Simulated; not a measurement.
Here is the system:

TlBr:
```
TlBr
1.0
    0.00000     3.21045     3.21045
    3.21045     0.00000     3.21045
    3.21045     3.21045     0.00000
Tl Br
1 1
Direct
  0.00000   0.00000   0.00000
  0.50000   0.50000   0.50000
```

This is the LDA-relaxed structure.

Problem. All from LDA in a plane-wave PAW code, unless another level is named. Predict the Bader charges.

Solution. Tl +0.58, Br -0.58 e.

Problem. What about the electronic dielectric constant ε∞ (DFPT)?

Solution. 6.02.

Problem. Next, the Born charges (a third of the trace)?

Solution. Tl +1.99, Br -1.99 e.

Space group Fm-3m (rock salt). The first step of the workflow began from a Materials Project structure, measured or hypothetical; the Crystallography Open Database copy checked does not list it. COD files the formula under space group No. 221, so this cell is another polymorph or a model. Its standing as an ambient phase is unchecked. The LDA relaxation kept the symmetry of its start; its stability against distortions is not shown here. Spin–orbit coupling is left out wherever it is not named.

Potentials: the later of the program's two PAW sets.
